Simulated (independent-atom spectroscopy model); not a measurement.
# ThTeO: microprobe k-ratios

Material: ThTeO, density 9.744 g/cm³ (from a cell in the Crystallography Open Database). k-ratios are calculated against notional pure-element standards by Monte Carlo with 8000 tracks; absorption is included, secondary fluorescence is not, and H to Be give no line. Absorption of lines under 1 keV comes from tables that are poor there, so their k-ratios are uncertain by tens of per cent; lines near an edge of the matrix are ill-defined too.

Input settings:

```yaml
task: "epma"
elements: ["Th", "Te", "O"]
counts: [1, 1, 1]
density: 9.744   # g/cm^3
beam_energy: 10.0   # keV
take_off_angle: 40   # deg
```

Beam 10 keV at normal incidence, take-off angle 40°.

```
 line  mass share (%)  k-ratio  k / mass fraction  escaping fraction  mean depth (nm)
Th Mα            61.8    0.568               0.92               0.91               89
Te Lα            34.0    0.331               0.97               0.88               82
 O Kα             4.3   0.0321               0.75               0.38              110
```

Run: 0.50 s of CPU time on 1 thread of Intel(R) Xeon(R) Processor @ 2.60GHz (shared host), peak memory 0.87 GiB. The time includes the standards where they had not yet been cached.
